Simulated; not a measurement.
Input:

Input:
```yaml
crystal:
  lattice:
    - [3.6373222139, 0.0, 0.0]
    - [-1.8186611069, 3.150013439, 0.0]
    - [0.0, 0.0, 5.9634750043]
  atoms:
    - { symbol: Hf, position: [0.0, 0.0, 0.0] }
    - { symbol: S, position: [0.3333333333, 0.6666666667, 0.2405291356] }
    - { symbol: S, position: [0.6666666667, 0.3333333333, 0.7594708644] }
kpoints:
  mp_grid: { grid: [9, 9, 5] }
hamiltonian:
  xc: r2scan
  dispersion: d4
  pseudopotentials: { kind: paw }
scf:
  occupations: { method: fixed }
phonons:
  method: dfpt
  response_accuracy: low
  eigenvectors: true
  rigid_motions: translations
  dielectric: true
```

Output (shortened):

```
Pseudopotential: Hf, paw, valence charge 26
Pseudopotential: S, paw, valence charge 6
Functional definition: r2SCAN
Crystal: 3 atoms, lattice volume = 68.327 Å³
Basis set: ecut = 500 eV, 1761 PW (Γ), exchange–correlation on 135×135×225 points (125 copies of the dense FFT grid, shifted against one another)
Bands: 23, of which v1, the nominal top of the filled ones, is band 19 counted from 1 (18 counted from 0)
Symmetry: 12 space group operations
k-points: 115 of 405 (irreducible under 2 space group operations, time reversal used)
SCF iter   1: F=—  HF=-17550.378461 eV  |F-HF|=—  |Δ(HF+E_count)|=         —  Δρ=6.41e-3  dr2=2.18e-2  dr2_τ=6.19e-2  ethr=1.77e-3  ⟨swp⟩=5.0  Hψ=10213  notcnv=0  defer=213
preconditioner: auto → Resta (q_TF=auto, 2.474 Å⁻¹)
SCF iter   2: F=—  HF=-17550.395085 eV  |F-HF|=—  |Δ(HF+E_count)|=   1.66e-2  Δρ=3.52e-3  dr2=1.15e-2  dr2_τ=8.12e-4  ethr=5.74e-5  ⟨swp⟩=2.0  Hψ=5985  notcnv=0  defer=225
SCF iter   3: F=—  HF=-17550.393850 eV  |F-HF|=—  |Δ(HF+E_count)|=   1.24e-3  Δρ=2.27e-3  dr2=3.25e-3  dr2_τ=2.14e-4  ethr=3.02e-5  ⟨swp⟩=2.0  Hψ=4378  notcnv=0  defer=227
SCF iter   4: F=—  HF=-17550.394216 eV  |F-HF|=—  |Δ(HF+E_count)|=   3.66e-4  Δρ=9.86e-4  dr2=9.39e-4  dr2_τ=2.07e-5  ethr=8.55e-6  ⟨swp⟩=2.0  Hψ=2878  notcnv=0  defer=227
SCF iter   5: F=—  HF=-17550.394184 eV  |F-HF|=—  |Δ(HF+E_count)|=   3.22e-5  Δρ=1.83e-4  dr2=3.12e-5  dr2_τ=1.58e-6  ethr=2.47e-6  ⟨swp⟩=2.0  Hψ=3486  notcnv=0  defer=227
SCF iter   6: F=—  HF=-17550.394195 eV  |F-HF|=—  |Δ(HF+E_count)|=   1.09e-5  Δρ=4.74e-5  dr2=3.50e-6  dr2_τ=1.97e-7  ethr=8.22e-8  ⟨swp⟩=2.0  Hψ=4231  notcnv=0
SCF iter   7: F=—  HF=-17550.394196 eV  |F-HF|=—  |Δ(HF+E_count)|=   1.88e-6  Δρ=1.25e-5  dr2=2.30e-7  dr2_τ=4.03e-9  ethr=9.22e-9  ⟨swp⟩=2.2  Hψ=3616  notcnv=0
SCF iter   8: F=—  HF=-17550.394196 eV  |F-HF|=—  |Δ(HF+E_count)|=   5.60e-9  Δρ=2.00e-6  dr2=4.12e-9  dr2_τ=7.22e-10  ethr=6.06e-10  ⟨swp⟩=2.0  Hψ=4245  notcnv=0
SCF iter  10: F=-17550.394196 eV  HF=-17550.394196 eV  |F-HF|=3.64e-12  |Δ(HF+E_count)|=  3.27e-11  Δρ=1.29e-7  dr2=1.57e-11  dr2_τ=1.81e-12  ethr=1.00e-12  ⟨swp⟩=8.3  Hψ=15521  notcnv=0
SCF 1 converged in 10 iterations: F = -17550.394196 eV  dr2 = 1.57e-11
NSCF: frozen V_eff on 6 k-points
DFPT response loops at Γ: preconditioner auto → Resta (q_TF=auto, 2.474 Å⁻¹)  ε∞=6.4 (no band partly filled) …
── the response to a field inside a basis, on 10×10×6 k-points: an SCF that follows is theirs, and a resumed run solves both again ──
Crystal: 3 atoms, lattice volume = 68.327 Å³
Bands: 20, of which v1, the nominal top of the filled ones, is band 19 counted from 1 (18 counted from 0)
k-points: 165 of 600 (irreducible under 4 space group operations)
SCF iter   1: F=—  HF=-17550.384487 eV  |F-HF|=—  |Δ(HF+E_count)|=         —  Δρ=1.38e-4  dr2=3.79e-6  dr2_τ=2.18e-6  ethr=1.00e-1
preconditioner: auto → Resta (q_TF=auto, 2.474 Å⁻¹)
SCF iter   2: F=—  HF=-17550.384491 eV  |F-HF|=—  |Δ(HF+E_count)|=   3.62e-6  Δρ=7.68e-5  dr2=1.06e-6  dr2_τ=3.23e-7  ethr=9.97e-9
SCF iter   3: F=—  HF=-17550.384492 eV  |F-HF|=—  |Δ(HF+E_count)|=   9.45e-7  Δρ=1.41e-5  dr2=9.53e-8  dr2_τ=1.98e-8  ethr=2.78e-9
SCF iter   4: F=-17550.384491 eV  HF=-17550.384491 eV  |F-HF|=4.63e-9  |Δ(HF+E_count)|=   1.53e-7  Δρ=4.24e-6  dr2=9.54e-9  dr2_τ=4.46e-10  ethr=2.51e-10
SCF 1 converged in 4 iterations: F = -17550.384491 eV  dr2 = 9.54e-9
DFPT response loops at Γ: preconditioner auto → Resta (q_TF=auto, 2.474 Å⁻¹)  ε∞=6.3 (no band partly filled) …
SCF converged after 10 iterations
Free energy (F): -17550.394196 eV
Harris-Foulkes:  -17550.394196 eV  (|F-HF|=3.64e-12)
Internal energy: -17550.394196 eV  (E = F + TS)
E sigma→0 (E₀):  -17550.394196 eV
Fermi energy:    8.489543 eV
--- Per-component energies (eV) ---
  E_band       = -245.574901
  E_kinetic    = 634.176524
  E_local      = -8327.765587  (includes V_loc(G=0)·N_el)
  E_nonlocal   = -1191.612979
  E_hartree    = 3842.437230
  E_xc         = -466.962699
  E_vxc        = -482.020828  (∫ρ·V_xc dr)
  E_paw        = -8170.065648  (= ΣΔE_a)
  E_vpaw       = 1413.674449  (= ΣTr[D̂ρ^β])
  E_aug_tail   = 0.000001  (compensation charges beyond the density's cutoff)
  E_vtau       = 23.098934  (kinetic-family band-sum trace: ∫τ·v_τ [+ j·A + Jᵃ·Aᵃ] dr)
  E_ewald      = -3870.411790
  E_disp       = -0.291236  (pairwise vdW)
  E_core_change = 0.101988  (= ΣΔE_core)
  E_smearing   =  0.000000  (= −TS)
  E_closure    =  0.000000  (closes the sum)
  Σ components = -17550.394196   (vs F -17550.394196, Δ=0.00e0)
  [band-id]    e_kinetic+e_local+e_nonlocal+2·e_hartree+e_vxc+e_vpaw+e_augmentation_tail+e_vtau = -245.575027   (vs E_band -245.574901, Δ=-1.27e-4)
--- Band table (eV; the first three rows and the last of 115) ---
  k-point 0: bands = ["-55.2677", "-23.2798", "-23.1662", "-23.1662", "-5.1516", "-3.9639", "-3.6895", "-3.6796", "-3.6796", "-3.6662", "-3.6662", "-3.6522", "-3.1251", "3.7277", "5.5635", "5.5635", "8.3861", "8.3861", "8.4556", "10.7806", "10.7806", "11.5098", "14.3001"]
  k-point 1: bands = ["-55.2677", "-23.2798", "-23.1662", "-23.1662", "-5.0913", "-3.9957", "-3.6895", "-3.6797", "-3.6797", "-3.6662", "-3.6662", "-3.6522", "-3.2042", "4.0150", "5.5750", "5.5750", "7.8929", "8.3470", "8.3470", "10.7678", "10.7678", "11.6650", "14.4234"]
  k-point 2: bands = ["-55.2677", "-23.2799", "-23.1662", "-23.1662", "-4.9744", "-4.0720", "-3.6895", "-3.6797", "-3.6797", "-3.6662", "-3.6662", "-3.6522", "-3.3231", "4.6425", "5.5941", "5.5941", "6.9338", "8.2846", "8.2846", "10.7470", "10.7470", "11.8023", "14.6387"]
  k-point 114: bands = ["-55.2616", "-23.3171", "-23.2451", "-23.2308", "-4.0022", "-3.9114", "-3.6804", "-3.6767", "-3.6719", "-3.6711", "-3.6638", "-3.4694", "-3.4290", "4.3826", "4.6205", "5.8217", "6.2358", "6.3976", "7.3793", "11.3200", "11.5577", "12.9157", "14.1359"]
--- Phonons (Γ-DFPT): 4 representative perturbations + reference, on 115 of 405 k-points (Σ response iterations 27) ---
  ASR residual: 3.839e-4 → 0.000e0 eV/Å²; symmetrization residual: 7.043e-5 eV/Å²
  pairwise dispersion correction: d4 (s6 = 1.0, s8 = 0.6018749, s9 = 1.0, a1 = 0.51559235, a2_bohr = 5.77342911), with the weights of each atom's references …
  ASR residual per site (eV/Å²): 1.72e-4 3.84e-4 3.84e-4
  Γ frequencies (cm⁻¹): 0.00 0.00 0.00 155.92 155.92 263.59 263.59 309.31 332.72
  ε∞ (high-frequency dielectric tensor):
        8.656091     0.000000     0.000000
        0.000000     8.656091     0.000000
        0.000000     0.000000     4.550714
  ε⁰ (static dielectric tensor: ions relaxed, cell fixed):
       35.153573     0.000000     0.000000
        0.000000    35.153573     0.000000
        0.000000     0.000000     5.107040
  ε⁰ − ε∞ (ionic part):
       26.497482     0.000000     0.000000
        0.000000    26.497482     0.000000
        0.000000     0.000000     0.556326
  softest optical mode at Γ: 155.92 cm⁻¹; the repairs (sum rule, projections) moved no ω² at Γ by more than (2.94 cm⁻¹)²
  Born effective charges Z* (e; rows j = field, columns β = displacement):
    site 0:
         6.49582    0.00000    0.00000
         0.00000    6.49582    0.00000
         0.00000    0.00000    1.86723
    site 1:
        -3.24791    0.00000    0.00000
         0.00000   -3.24791    0.00000
         0.00000    0.00000   -0.93361
    site 2:
        -3.24791    0.00000    0.00000
         0.00000   -3.24791    0.00000
         0.00000    0.00000   -0.93361
  Z* charge neutrality: 4.469e-3 e pre-enforcement
  solved inside a basis spanned on kpoints, on 10×10×6 k-points, its susceptibility summed on 16×16×8: ε∞ is read to err by 3.2e-2, Z* by 5.2e-2 e (field_mesh …
  optical modes at Γ without the LO–TO term, one row a degenerate level:
      ω (cm⁻¹)  modes    IR ((D/Å)²/amu)
        155.92      2            41.2728
        263.59      2             0.0000
        309.31      1             1.7051
        332.72      1             0.0000
  optical modes at Γ + LO–TO along q̂ = [1.0000, 0.0000, 0.0000]:
      ω (cm⁻¹)  modes    IR ((D/Å)²/amu)
        155.92      1            20.6364
        263.59      2             0.0000
        309.31      1             1.7051
        314.21      1            20.6364
        332.72      1             0.0000
  optical modes at Γ + LO–TO along q̂ = [0.0000, 1.0000, 0.0000]:
      ω (cm⁻¹)  modes    IR ((D/Å)²/amu)
        155.92      1            20.6364
        263.59      2             0.0000
        309.31      1             1.7051
        314.21      1            20.6364
        332.72      1             0.0000
  optical modes at Γ + LO–TO along q̂ = [0.0000, 0.0000, 1.0000]:
      ω (cm⁻¹)  modes    IR ((D/Å)²/amu)
        155.92      2            41.2728
        263.59      2             0.0000
        327.68      1             1.7051
        332.72      1             0.0000
```

Cost: about 15 core-minutes (a rough figure) on shared cores.

Space group P-3m1 (CdI2 type). The cell was relaxed with r²SCAN+D4 under the symmetry of its start. The run is not spin-polarised. Scalar-relativistic: spin–orbit coupling is off unless named, which matters more the heavier the elements.

Potentials: the later of the program's two PAW sets.

The program is a plane-wave DFT code.
